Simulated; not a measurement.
# Si as a free-standing sheet: computed properties

Si:
```
Si
1.0
    5.58650     0.00000     0.00000
    0.00000     5.58650     0.00000
    0.00000     0.00000    30.00000
Si
6
Direct
  0.00000   0.00000   0.50000
  0.50000   0.50000   0.50000
  0.14121   0.64121   0.53220
  0.85879   0.35879   0.53220
  0.64121   0.85879   0.46780
  0.35879   0.14121   0.46780
```
Free-standing layer in the xy plane with vacuum along z and no interaction between images.

Method: plane-wave PAW PBE. Lattice and atoms are relaxed at this level; other levels are named.

### Structure

| Property | Result |
|---|---|
| In-plane lattice | a = 5.586 Å |
| Distance between the outermost nuclei | 1.93 Å |

### Electronic structure

| Property | Result |
|---|---|
| Electronic character | metallic |
| Work function | 4.79 eV |

### Phonons

| Property | Result |
|---|---|
| Highest zone-centre frequency | 512 cm⁻¹ |
| Dynamical stability at Γ | unstable, down to 91i cm⁻¹ |

Space group P-42_1m (buckled pentagonal (penta-graphene)-type). The layer was typed in or built on a layer type; whether it exists free-standing was not checked. The PBE relaxation kept the symmetry of its start. As this level gives no gap, phonon frequencies hold no LO–TO term and depend on the k-mesh and smearing (Fermi–Dirac, 0.1 eV here).

Potentials: the later of the program's two PAW sets.
